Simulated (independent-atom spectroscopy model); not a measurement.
**Data sheet for BaTi₄O₉ from an independent-atom model**

Density 4.475 g/cm³ (from a DFT-relaxed cell); formula mass 473 g/mol; mass fractions Ba 29.0 %, Ti 40.5 %, O 30.4 %.

**Electron mean free paths.** Calculated: TPP-2M for λ, Dirac partial waves of free atoms for elastic scattering, and the effective attenuation length L = λ(1 − 0.738 ω), ω being the single-scattering albedo. The TPP-2M gap parameter is set to 0, which shortens the paths if the solid is an insulator. Both formulas are extrapolated above 2 keV.

TPP-2M valence count per formula unit: 72; free-electron plasmon energy 23.8 eV.

```
energy (eV)  inelastic λ (nm)  elastic (nm)  transport (nm)  albedo  attenuation length (nm)
        193             0.672         0.391            1.13   0.374                    0.487
        200             0.684         0.398            1.16   0.371                    0.497
       1000              2.01          1.02            8.09   0.199                     1.71
       1200              2.31          1.14            10.5   0.181                     2.00
       2000              3.45          1.61            21.7   0.137                     3.10
       2540              4.18          1.90            31.0   0.119                     3.82
       3000              4.79          2.14            39.7   0.108                     4.41
      10000              13.1          5.28             264   0.047                     12.6
```

**X-ray optical constants.** Computed refractive index n = 1 − δ + iβ (Henke tables, independent atoms, no near-edge structure). The attenuation length counts photoabsorption alone, and no critical angle is given where β exceeds 0.3 δ.

```
hν (eV)          δ          β  attenuation length (μm)  critical angle (°)
    123  3.651e-02  1.880e-02                   0.0427                   –
    301  5.273e-03  9.645e-04                    0.340                5.88
    330  4.310e-03  7.816e-04                    0.383                5.32
  929.7  8.366e-04  3.500e-04                    0.303                   –
 1253.6  5.047e-04  1.389e-04                    0.566                1.82
 1486.7  3.693e-04  8.012e-05                    0.828                1.56
   3760  5.730e-05  3.045e-06                     8.62               0.613
 4510.8  3.874e-05  1.554e-06                     14.1               0.504
 5414.7  2.659e-05  3.431e-06                     5.31               0.418
22162.9  1.730e-06  2.193e-08                      203               0.107
```

The total electron density is 1.23 per Å³.

**Photoelectron survey.** Peak areas are calculated for a homogeneous solid (computed cross sections, dipole angular factors, TPP-2M paths, tabulated binding energies of the elements, no chemical shifts). The TPP-2M gap parameter is set to 0, which shortens the paths if the solid is an insulator. At this photon energy non-dipole terms are ignored and TPP-2M is extrapolated. Listed are full shells bound by more than 14 eV, with kinetic energy above 150 eV and area above 1 % of the strongest (a doublet is listed only if both partners pass the cuts on binding and kinetic energy, and then whole if its stronger partner passes 1 %); Auger lines and the 2s levels of N, O and F are left out, and shallow levels are bands in real solids.

Conditions: photon energy 9251.7 eV, 90° between source and analyser.

| binding energy (eV) | assignment | relative intensity |
| --- | --- | --- |
| 58.7 | Ti 3s | 1.8 |
| 178.6 | Ba 4p3/2 | 2.8 |
| 192.0 | Ba 4p1/2 | 1.6 |
| 253.5 | Ba 4s | 2.4 |
| 453.8 | Ti 2p3/2 | 2.7 |
| 460.2 | Ti 2p1/2 | 1.4 |
| 532.0 | O 1s | 7.5 |
| 560.9 | Ti 2s | 12.8 |
| 780.5 | Ba 3d5/2 | 3.4 |
| 795.7 | Ba 3d3/2 | 2.5 |
| 1063.0 | Ba 3p3/2 | 12.4 |
| 1137.0 | Ba 3p1/2 | 7.1 |
| 1293.0 | Ba 3s | 9.2 |
| 4966.0 | Ti 1s | 100.0 |
| 5247.0 | Ba 2p3/2 | 43.0 |
| 5624.0 | Ba 2p1/2 | 23.2 |
| 5989.0 | Ba 2s | 20.1 |
